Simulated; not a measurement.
Crystals of one structure type (CdI2 type), relaxed and computed with PBE in a plane-wave PAW code.

```json
[
 {"crystal": "TiS2", "a (Å)": "3.416", "V (Å³/atom)": "22.18", "gap (eV)": "none", "ΔH_f (eV/atom)": "-1.30"},
 {"crystal": "SnS2", "a (Å)": "?", "V (Å³/atom)": "?", "gap (eV)": "?", "ΔH_f (eV/atom)": "?"},
 {"crystal": "SnSe2", "a (Å)": "3.872", "V (Å³/atom)": "30.33", "gap (eV)": "0.69", "ΔH_f (eV/atom)": "-0.34"},
 {"crystal": "HfS2", "a (Å)": "3.652", "V (Å³/atom)": "26.42", "gap (eV)": "1.25", "ΔH_f (eV/atom)": "-1.58"},
 {"crystal": "PtS2", "a (Å)": "3.577", "V (Å³/atom)": "23.88", "gap (eV)": "1.46", "ΔH_f (eV/atom)": "-0.38"}
]
```

Task: What belongs in the gaps?

Result: 
- SnS2, a (Å): 3.703
- SnS2, V (Å³/atom): 27.65
- SnS2, gap (eV): 1.53
- SnS2, ΔH_f (eV/atom): -0.39

Relaxed far from the usual cell of the phase: TiS2, CdI2 type; SnS2, CdI2 type; SnSe2, CdI2 type; HfS2, CdI2 type; PtS2, CdI2 type. Weakly bound layers, chains or molecules computed without a dispersion correction, so cells and soft constants are ill determined: TiS2, CdI2 type; SnS2, CdI2 type; SnSe2, CdI2 type; HfS2, CdI2 type; PtS2, CdI2 type. All cells were relaxed under the symmetry of their starts (and spin orders); stability against distortions was not tested throughout. Rows with no word on spin ran without spin polarisation. Spin–orbit coupling is left out wherever it is not named.

Potentials: the earlier of the program's two PAW sets.

Formation energies count from the lowest solids of the elements computed at the same level, not from gases.
